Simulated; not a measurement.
Ti₂AlN:
Space group P6₃/mmc (No. 194); a = b = 2.9656 Å, c = 13.5214 Å, α = β = 90.00°, γ = 120.00°

```json
[
 {"atom": "Ti", "site": "4f", "symmetry": "3m.", "x": "0.3333", "y": "0.6667", "z": "0.0849"},
 {"atom": "Al", "site": "2d", "symmetry": "-6m2", "x": "0.6667", "y": "0.3333", "z": "0.2500"},
 {"atom": "N", "site": "2a", "symmetry": "-3m.", "x": "0.0000", "y": "0.0000", "z": "0.0000"}
]
```

Relaxed with PBEsol.

Q: Decompose the optical modes at the zone centre into irreducible representations, and say which are infrared and Raman allowed.

A: Point group 6/mmm: Γ_opt = A1g + 2A2u + 2B1g + 2B2u + E1g + 2E1u + 2E2g + 2E2u. Infrared: A2u, E1u. Raman: A1g, E1g, E2g.

Q: Assign frequencies (DFPT, PBEsol in a plane-wave PAW code).

A: E2u 106, E2g 151, B2u 161, E1u 188, E1g 236, E2g 240, B1g 255, A2u 346, A1g 366, B1g 386, B2u 562, A2u 563, E2u 616, E1u 617 cm⁻¹.

Subscripts of B labels follow the axes of the standard setting.

Space group P6_3/mmc. The workflow started from a Materials Project entry (that database holds measured and hypothetical structures alike); the Crystallography Open Database copy checked does not list it. Its standing as an ambient phase is unchecked. The PBEsol relaxation kept the symmetry of its start; its stability against distortions is not shown here. The run is not spin-polarised. As this level gives no gap, phonon frequencies hold no LO–TO term and depend on the k-mesh and smearing (Fermi–Dirac, 0.1 eV here).

Potentials: the earlier of the program's two PAW sets. The files were generated under PBE; for other functionals the program regenerates the frozen cores, and for LDA and PBEsol the local potential too.
